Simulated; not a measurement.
Relaxation: FeSb

The command:

```bash
dft run input.yaml --threads 2 --pin off --max-ram 4096MiB --backend cpu --events-out ev --progress --plain --runs-dir out
```

input.yaml:

```yaml
crystal:
  lattice:
    - [0.0, 2.76632632, 2.76632632]
    - [2.76632632, 0.0, 2.76632632]
    - [2.76632632, 2.76632632, 0.0]
  atoms:
    - { symbol: Fe, position: [0.0, 0.0, 0.0], spin: 5.0 }
    - { symbol: Sb, position: [0.5, 0.5, 0.5] }
  symmetry: { detect: false, time_reversal: true }
kpoints:
  mp_grid: { grid: [7, 7, 7], shift: [0, 0, 0] }
magnetization:
  spin_polarized: true
scf:
  occupations: { method: fermi_dirac, width: 0.0792 }
  lower_state_search: "off"
hamiltonian:
  pseudopotentials: { kind: paw }
  xc: r2scan
basis:
  ecutwfc: 500
  fft_grid_basis: typed
relax:
  max_steps: 60
output:
  forces: true
  stress: true
  eigenvalues: true
  bader: true
  populations: true
  elf: true
  write_potential: true
  volumetric_format: npy
  dos:
    e_range: [-12, 8]
    de: 0.05
    projected: { site_lists: { Fe: [Fe], Sb: [Sb] } }
  write_density: true
checkpoint:
  read: saved_state
```

Origin of the cell: a known structure type with other elements, at an estimated volume, so it need not be a known compound.

The saved state is a converged single point of the same cell, with its larger moments on Fe1 up.

The program first moved the atoms by about 0.01 Å at random, to leave a saddle point that the symmetry would hold.

Steps:

```tsv
step	ΔF (meV/atom)	max force component (eV/Å)	SCF iterations	step was
1	0.0	0.075	8	accepted
2	-0.4	0.005	7	accepted
3	-0.4	0.006	3	accepted
```

Before:

Space group Fm-3m (No. 225); the run's cell has a = 3.912 Å, b = 3.912 Å, c = 3.912 Å, α = 60.00°, β = 60.00°, γ = 60.00°. Shortest distances: Fe–Sb 2.77 Å.

After:

Space group Fm-3m (No. 225); the run's cell has a = 3.912 Å, b = 3.912 Å, c = 3.912 Å, α = 60.00°, β = 60.00°, γ = 60.00°. Shortest distances: Fe–Sb 2.76 Å.

```xyz
2
Lattice="0.0000 2.7663 2.7663 2.7663 0.0000 2.7663 2.7663 2.7663 0.0000" Properties=species:S:1:pos:R:3 pbc="T T T"
Fe    0.0013    0.0003    0.0006
Sb    2.7678    2.7651    2.7680
```

| Property | Result |
| --- | --- |
| Free energy lowered by | 0.4 meV/atom |
| Final pressure | -2.97 GPa |
| Relaxation steps listed | 3 |
| Gap on the mesh | none (metal) |
| Site moments at the end (small spheres, which read low) | Fe1 +3.0 μB |
| Total moment | 2.85 μB |

Caveats: no spin-orbit coupling, though heavy elements are present; the SCF threshold is looser than advised for a stress; the displaced walk ended near the symmetry of the start; the program displaced the start to leave a saddle point.

It ran for 2.3 min on 2 threads of Intel(R) Xeon(R) 6975P-C (Granite Rapids), with other jobs on the host, peak memory 0.95 GiB, from a saved density.
